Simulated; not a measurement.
## PaGe₂ in the AlB2-type structure: a workflow

Level of theory: DFT, PBEsol, scalar-relativistic, collinear spin; plane waves to 420 eV with PAW datasets, 8×8×8 k-mesh, Gaussian smearing of 0.05 eV; PAW files: the program's generated set soft_2.

This is a trial structure made by placing the elements on a prototype's sites, so it needn't be the stable form.

The first cell:

```cif
data_structure
_symmetry_space_group_name_H-M 'P 1'
_symmetry_Int_Tables_number 1
_cell_length_a 4.2895
_cell_length_b 4.2895
_cell_length_c 4.6445
_cell_angle_alpha 90.000
_cell_angle_beta 90.000
_cell_angle_gamma 120.000
_cell_volume 74.01
loop_
_atom_site_label
_atom_site_type_symbol
_atom_site_fract_x
_atom_site_fract_y
_atom_site_fract_z
_atom_site_occupancy
Pa1 Pa 0.00000 0.00000 0.00000 1
Ge1 Ge 0.33333 0.66667 0.50000 1
Ge2 Ge 0.66667 0.33333 0.50000 1
```

Starting moments (μB, in the order of the atoms): 2.0, 0.0, 0.0.

The first steps of the search for zero pressure:

```
run   level  k-mesh                                   kind  V (Å³/atom)  P (GPa)  gap on the mesh (eV)  largest moment (μB)
  1  PBEsol   6×6×4                             fixed cell        24.67    -12.4                 metal                 0.43
  2  PBEsol   6×6×4  shape and atoms relaxed, volume fixed        24.67    -14.4                 metal                 0.00
```

(1) At which volume does PBEsol reach zero pressure?

Answer:

(1) 20.10 Å³/atom, about 18.5 % under the start.

The steps that followed:

```
run   level  k-mesh                                   kind  V (Å³/atom)  P (GPa)  E − E(final) (meV/atom)  gap on the mesh (eV)  largest moment (μB)
  3  PBEsol   6×6×4  shape and atoms relaxed, volume fixed        23.44    -12.2                        –                 metal                 0.00
  4  PBEsol   6×6×4  shape and atoms relaxed, volume fixed        22.26     -9.1                        –                 metal                 0.00
  5  PBEsol   6×6×4  shape and atoms relaxed, volume fixed        21.15     -5.1                        –                 metal                 0.00
  6  PBEsol   6×6×4  shape and atoms relaxed, volume fixed        20.09      0.0                        –                 metal                 0.00
  7  PBEsol   8×8×8  shape and atoms relaxed, volume fixed        20.09      0.1                      0.0                 metal                 0.00
  8  PBEsol   8×8×8  shape and atoms relaxed, volume fixed        20.17     -0.4                      0.1                 metal                 0.00
  9  PBEsol   8×8×8  shape and atoms relaxed, volume fixed        20.10      0.0                      0.0                 metal                 0.00
```

Cell and atoms are those of this level's equilibrium.

The final structure (symmetry read at 0.01 Å). It takes space group P6/mmm (No. 191, hexagonal). Conventional cell: a = 4.308 Å, b = 4.308 Å, c = 3.752 Å, α = 90.00°, β = 90.00°, γ = 120.00°. Pa (site symmetry 6/mmm) has 12 Ge at 3.12 Å as nearest neighbours. Ge (site symmetry -6m2) has 3 Ge at 2.49 Å as nearest neighbours. (Shells end 15 % past the nearest neighbour.)

- At the final geometry the gap, band path included, is zero (metallic) and no site carries a moment.
- The equation of state gives B0 = 112 GPa.
- Against the elements' standard states, run alike and uncorrected, the formation energy is -0.32 eV/atom.
- The runs in the table took roughly 3 core-minutes.

**Reading the result.**

With 41 valence electrons in the calculation's cell and no magnetic order, the bands, two electrons each, can't all be full or empty: band theory demands a metal. (Only strong correlation, outside this picture, could make a Mott insulator of it.)

Scalar-relativistic only: spin–orbit splittings of the heavy atoms' levels are missing. The starting moments died out; a magnetic state reached from other starts isn't excluded.
